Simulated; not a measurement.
# Relaxation of YNi₂

Method: DFT r2SCAN, scalar-relativistic, plane waves, PAW. Run with 500 eV cutoff, 12×12×8 k-mesh, Gaussian smearing of 0.10 eV, no spin polarisation.

What was changed in AlNi2: Al → Y on all its sites, cell and atoms relaxed.

Command:

```bash
dft run input.yaml --threads 1 --pin off --max-ram 2560MiB --backend cpu --events-out ev --progress --plain --runs-dir out
```

Input:

```yaml
crystal:
  lattice:
    - [4.5397978321, 0.0, 0.0]
    - [-2.269898916, 3.9315802506, 0.0]
    - [0.0, 0.0, 5.3562686267]
  atoms:
    - { symbol: "Y", position: [0.3333333333, 0.6666666667, 0.2365021991] }
    - { symbol: "Y", position: [0.6666666667, 0.3333333333, 0.7634978009] }
    - { symbol: Ni, position: [0.3333333333, 0.6666666667, 0.7308194504] }
    - { symbol: Ni, position: [0.6666666667, 0.3333333333, 0.2691805496] }
    - { symbol: Ni, position: [0.0, 0.0, 0.5] }
    - { symbol: Ni, position: [0.0, 0.0, 0.0] }
basis:
  ecutwfc: 500
kpoints:
  mp_grid: { grid: [12, 12, 8] }
hamiltonian:
  xc: r2scan
scf:
  occupations: { method: gaussian, width: 0.1 }
output:
  forces: true
  stress: true
  eigenvalues: true
relax:
  adjacent_minimum: "off"
  f_tol: 0.01
  max_steps: 60
  cell: { stress_tol: 0.1 }
```

F is the free energy. Steps run on the plane waves of an earlier cell, but the last one, and at times one on the way, on a freshly chosen basis, so a repeated geometry can differ a little in energy.

Steps:

```tsv
step	F − F(1) (eV)	largest force component (eV/Å)	V (Å³/atom)	P (GPa)
1	0.0000	0.043	15.934	-0.16
2	-0.0015	0.045	15.902	0.07
3	-0.0025	0.043	15.911	0.02
4	-0.0046	0.006	15.916	0.01
5	-0.0047	0.001	15.921	-0.03
6	-0.0046	0.001	15.921	-0.03
```

Relaxed structure:

```
CELL_PARAMETERS angstrom
4.53588 0.00000 0.00000
-2.26794 3.92819 0.00000
0.00000 0.00000 5.36139
ATOMIC_POSITIONS crystal
Y 0.33333 0.66667 0.24967
Y 0.66667 0.33333 0.75033
Ni 0.33333 0.66667 0.74953
Ni 0.66667 0.33333 0.25047
Ni 0.00000 0.00000 0.50000
Ni 0.00000 0.00000 0.00000
```

Symmetry: P6_3/mmc, No. 194, hexagonal system. Conventional cell: a = 4.536 Å, b = 4.536 Å, c = 5.361 Å, α = 90.00°, β = 90.00°, γ = 120.00°. Y (site symmetry -6m2) is surrounded by 11 Ni at 2.62 to 2.94 Å. Ni (site symmetry -6m2) is surrounded by 5 Y at 2.62 to 2.68 Å and 6 Ni at 2.94 Å. Around Ni (site symmetry -3m) lie 8 Ni at 2.68 to 2.94 Å and 6 Y at 2.94 Å.

The run converged. Time: 4.7 min on 1 thread of Intel(R) Xeon(R) 6975P-C (Granite Rapids), with other jobs on the host, peak memory 1.1 GiB.